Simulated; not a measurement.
The relaxed structure here is a generated cell of ScF3: the first start was made by placing the elements on the sites of a structure type, and the end was not matched to a known phase here, so it may be hypothetical.

A relaxed cell of ScF₃ (Im-3m (No. 229)), relaxed on a k-mesh at least as fine as the one used below. All values below come from PBEsol (plane waves to 420 eV, PAW, scalar-relativistic). Γ-centred k-mesh 7×7×7 on the run's cell (coarser than for final values), Fermi–Dirac smearing 0.05 eV.

```
CELL_PARAMETERS angstrom
     -2.20365     2.20365     2.20365
      2.20365    -2.20365     2.20365
      2.20365     2.20365    -2.20365
ATOMIC_POSITIONS crystal
  F  0.00000 0.50000 0.50000
  F  0.50000 0.50000 0.00000
  F  0.50000 0.00000 0.50000
  Sc 0.00000 0.00000 0.00000
```

Every atom was then displaced along an unstable phonon, and the forces became (eV/Å):

| atom | Fx | Fy | Fz |
|---|---|---|---|
| F1 | 0.00 | 0.00 | 0.42 |
| F2 | 0.00 | 0.00 | -1.36 |
| F3 | 0.00 | 0.00 | 0.42 |
| Sc4 | 0.00 | 0.00 | 0.52 |

**Question.** Which atom was moved farthest relative to the others, and in which direction?

**Answer.** F2, by (0.00, 0.00, -0.14) Å (0.14 Å, mean shift removed); the next is F1 with 0.05 Å. Its force makes an angle of 0° with its move.

All displacements (Å):

```tsv
atom	ux	uy	uz
F1	0.000	0.000	0.041
F2	0.000	0.000	-0.150
F3	0.000	0.000	0.041
Sc4	0.000	0.000	0.029
```

**Question.** Estimate the energy cost of the displacement in the harmonic approximation and compare with the calculation.

**Answer.** For a harmonic well ΔE = −½ Σ F·u = -0.126 eV a cell, or -32 meV/atom. The calculated energy relative to the undisplaced cell is -0.036 eV/atom, so the harmonic estimate holds well.

The undisplaced cell is probably no minimum: from this displacement the run went on to I4mm (No. 107), 0.753 eV/atom below it.

No spin polarisation in the result.
